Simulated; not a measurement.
Relaxed-ion elastic tensor of RuO₂ (rutile, P4_2/mnm) in GPa (Voigt order), plane-wave PAW PBEsol; density 7.16 g/cm³, 10.28 Å³ per atom.

```tsv
	1	2	3	4	5	6
1	313	267	220	0.0	0.0	0.0
2	267	313	220	0.0	0.0	0.0
3	220	220	569	0.0	0.0	0.0
4	0.0	0.0	0.0	115	0.0	0.0
5	0.0	0.0	0.0	0.0	115	0.0
6	0.0	0.0	0.0	0.0	0.0	235
```

Problem. Is the crystal mechanically stable?

Solution. Yes: the smallest eigenvalue of C is 46.1 GPa.

Problem. Work out the Voigt, Reuss and Hill averages.

Solution. K_V = 290, K_R = 278, K_H = 284; G_V = 126, G_R = 69.0, G_H = 97.2 GPa.

Problem. Give Young's modulus, Poisson's ratio, Pugh's ratio and the universal anisotropy index.

Solution. E = 9KG/(3K + G) = 262 GPa; ν = 0.35; K/G = 2.92 (ductile by the Pugh limit of 1.75); A_U = 5G_V/G_R + K_V/K_R − 6 = 4.14.

Problem. Estimate the sound speeds and the Debye temperature.

Solution. v_l = √((K + 4G/3)/ρ) = 7600 m/s, v_t = √(G/ρ) = 3690 m/s, mean 4140 m/s; Θ = (h/k)(3n/4πV)^(1/3) v_m = 567 K.

Problem. Solve the Christoffel equation for the three sound speeds along x, y, z.

Solution. Eigenvalues of C_ijkl n_j n_l equal ρv². In km/s, slowest first: x 4.00, 5.73, 6.61; y 4.00, 5.73, 6.61; z 4.00, 4.00, 8.92.

Problem. How much does each axis shrink under pressure?

Solution. Linear compressibilities β_i = Σ_j S_ij (j = 1 to 3): x 1.5, y 1.5, z 0.60 per TPa.

The PBEsol relaxation kept the symmetry of its start; of distortions, only those at the zone centre were tested. No spin polarisation was allowed. As this level gives no gap, shear constants depend on the k-mesh and smearing (Fermi–Dirac, 0.1 eV here).

Potentials: the earlier of the program's two PAW sets. The files were generated under PBE; for other functionals the program regenerates the frozen cores, and for LDA and PBEsol the local potential too.
